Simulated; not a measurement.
MgRh:
```
MgRh
1.0
    3.04754     0.00000     0.00000
    0.00000     3.04754     0.00000
    0.00000     0.00000     3.04754
Mg Rh
1 1
Direct
  0.00000   0.00000   0.00000
  0.50000   0.50000   0.50000
```

Relaxed with LDA.

### Question
Decompose the optical modes at the zone centre into irreducible representations, and say which are infrared and Raman allowed.

### Answer
Point group m-3m: Γ_opt = T1u. Infrared: T1u. Raman: none.

### Question
Assign frequencies (DFPT, plane-wave PAW LDA).

### Answer
T1u 293 cm⁻¹.

Space group Pm-3m (CsCl type). The workflow started from a Materials Project entry (that database holds measured and hypothetical structures alike); the Crystallography Open Database files this formula in space group No. 221, but the cells were not matched. Whether it is the stable phase at ambient conditions was not checked. The cell was relaxed with LDA under the symmetry of its start; of distortions, only those at the zone centre were tested. The run is not spin-polarised. As this level gives no gap, phonon frequencies hold no LO–TO term and depend on the k-mesh and smearing (Fermi–Dirac, 0.1 eV here).

Potentials: the later of the program's two PAW sets.
